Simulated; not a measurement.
**Ba₂SnSe₄: ¹¹⁹Sn Mössbauer parameters**

Cell: a computed structure from the Materials Project (it need not be an observed phase).

```cif
data_Ba2SnSe4
_symmetry_space_group_name_H-M 'P2_1/c'
_symmetry_Int_Tables_number 14
_cell_length_a 8.6473
_cell_length_b 9.4076
_cell_length_c 12.5785
_cell_angle_alpha 90.000
_cell_angle_beta 114.132
_cell_angle_gamma 90.000
loop_
_atom_site_label
_atom_site_type_symbol
_atom_site_symmetry_multiplicity
_atom_site_Wyckoff_symbol
_atom_site_fract_x
_atom_site_fract_y
_atom_site_fract_z
Ba1 Ba 4 e 0.9059 0.8847 0.1565
Ba5 Ba 4 e 0.5344 0.8481 0.3404
Sn Sn 4 e 0.1952 0.8135 0.5065
Se13 Se 4 e 0.2394 0.8819 0.7118
Se17 Se 4 e 0.2370 0.0201 0.3906
Se21 Se 4 e 0.9110 0.6911 0.3940
Se25 Se 4 e 0.4225 0.6302 0.5416
```

One atom of each set is listed.

Computed with an electronic-structure code: DFT, r2SCAN, plane waves and PAW, scalar-relativistic, 500 eV cutoff, Γ-centred 4×3×3 k-points, Fermi–Dirac smearing 0.02 eV.

Isomer shifts (against SnO₂) follow from the electron density at the nucleus, δ = α(ρ − ρ₀), with α = 0.093 mm s⁻¹ a₀³ and ρ₀ = 183072.84 a₀⁻³ from a line fitted to 8 measured compounds at this level of theory (rms miss 0.14 mm/s). ΔE_Q = ½eQV_zz(1 + η²/3)^½ with Q = -0.132 b for the 23.9 keV state.

(1) Where do the absorption lines lie?

Results:

(1) Sn (4 atoms a cell): δ = 1.52, |ΔE_Q| = 0.30 mm/s, a doublet too narrow to resolve, seen as one line at 1.52 mm/s.

Without spin–orbit coupling (the program notes it for Sn) the gradients can shift by some per cent, and by up to a factor of two, as the program warns. With these PAW files V_zz is typically within 2 to 3 % of all-electron values, but misses above 10 % occur on Sn.

Hardware: 2 threads of Intel Xeon Processor @ 2.50GHz (Skylake/Cascade Lake) (x86_64; 62 cores open to the job, memory cap 5.0 GiB, no GPU), a shared host with a load of 0.9 a core. Wall time 12 min, CPU time 23 min, peak memory 4.7 GiB.
